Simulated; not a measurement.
Simulated powder pattern, Mo Kα, λ = 0.71073 Å (kinematic, ideal powder, no thermal factors, no anomalous dispersion; the 30 strongest lines at most, above 1 %, up to 2θ = 45°):

```csv
2θ (°),d (Å),I/Imax (%)
5.93,6.870,38
13.47,3.031,34
14.73,2.773,7.4
16.16,2.528,100
17.85,2.290,7.7
20.10,2.036,37
22.43,1.827,6.3
23.43,1.750,31
23.88,1.718,9.0
24.19,1.696,8.2
27.12,1.515,5.1
27.51,1.494,8.9
27.79,1.480,1.4
28.60,1.439,21
29.62,1.390,11
30.21,1.364,1.4
31.06,1.327,11
32.66,1.264,2.1
33.70,1.226,19
35.84,1.155,12
36.14,1.146,4.2
36.45,1.136,3.7
37.30,1.111,18
39.28,1.057,10
40.59,1.025,2.1
41.19,1.010,5.4
41.65,1.000,1.6
41.72,0.998,2.1
43.27,0.964,6.6
43.79,0.953,4.0
```

The pattern belongs to a structure relaxed with the unnamed program at the PBE+D3(BJ) level (PAW).

The compound is Te2W.

Q: Give the crystal system and the lattice parameters.

A: hexagonal, P6_3/mmc; a = 3.500 Å, c = 13.741 Å.

The workflow started from a Materials Project entry (that database holds measured and hypothetical structures alike); the Crystallography Open Database copy checked does not list it. COD files the formula under space group No. 31, so this cell is another polymorph or a model. Its standing as an ambient phase is unchecked. The cell was relaxed with PBE+D3(BJ) under the symmetry of its start; of distortions, only those at the zone centre were tested. No spin polarisation was allowed. Spin–orbit coupling is left out wherever it is not named.

Potentials: the later of the program's two PAW sets.
